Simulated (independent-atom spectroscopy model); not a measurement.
Calculated for a thin film: kinematic factor at the mean atomic weight, Rutherford cross section in the laboratory frame with L'Ecuyer screening, area = atoms × cross section. Energy loss, isotope splitting and nuclear resonances are left out, resolution is ideal, and atoms about as light as the ion give no peak. Conditions: 2 MeV ⁷Li ions, scattering angle 120°.

Q: Every element of the compound shows at least one peak. Which elements are present, and in what ratio?

```csv
energy (keV),relative intensity
818,100.0
898,8.5
1578,82.1
```

In this model the signal per atom, relative to the largest, is 0.0870 for the peak at 818, 0.104 for the peak at 898, 1.00 for the peak at 1578.

A: YMg₁₄Al. Assignments: 818 Mg, 898 Al, 1578 Y. Intensity over signal per atom gives Mg 100.0/0.0870 ≈ 1100, Al 8.5/0.104 ≈ 82, Y 82.1/1.00 ≈ 82, in the ratio 14 : 1 : 1.
